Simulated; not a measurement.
**How far is this Ga₃P₂N from the hull?**

Method: DFT PBE, scalar-relativistic, plane waves, PAW. Settings: cutoff 420 eV, Γ-centred meshes spaced at most about 0.3 Å⁻¹, and about 0.25 Å⁻¹ or finer for metals (2π included), Gaussian smearing. No spin polarisation.

Formation energies are uncorrected and refer to the elements' standard structures at the same level (N₂ as a molecule). The references include black phosphorus.

Temperature and zero-point effects are left out. The reference form of P is held partly by dispersion forces, which this level lacks.

The competitors are the elements and 4 reference phases of this chemical system (from databases or known types: Ga2PN, GaN, GaP, P3N5), relaxed at the same level; other known phases may be missing.

The candidate was reached from: Ba2H3Br type (P-3m1).

```yaml
crystal:
  lattice:
    - [3.37774, 0.00000, 0.00000]
    - [-1.68887, 2.92521, 0.00000]
    - [0.00000, 0.00000, 8.87318]
  atoms:
    - { symbol: Ga, position: [0.33333, 0.66667, 0.36609] }
    - { symbol: Ga, position: [0.66667, 0.33333, 0.63391] }
    - { symbol: Ga, position: [0.00000, 0.00000, 0.00000] }
    - { symbol: P, position: [0.33333, 0.66667, 0.82272] }
    - { symbol: P, position: [0.66667, 0.33333, 0.17728] }
    - { symbol: N, position: [0.00000, 0.00000, 0.50000] }
```

Q: Into what would it decompose?

A: Its formation energy is 0.172 eV/atom. The lowest competing mixture at this composition is this:

```csv
phase,space group,source,share of atoms,ΔE_f (eV/atom)
GaN,P6_3mc (No. 186),Materials Project,0.3333,-0.443
GaP,F-43m (No. 216),Materials Project,0.6667,-0.432
```

The mixture lies at -0.436 eV/atom, and the candidate lies 0.61 eV/atom above it. The candidate matches no cell in the subsets of the Crystallography Open Database and the Materials Project at hand. The margin is far too high for a likely synthesis.
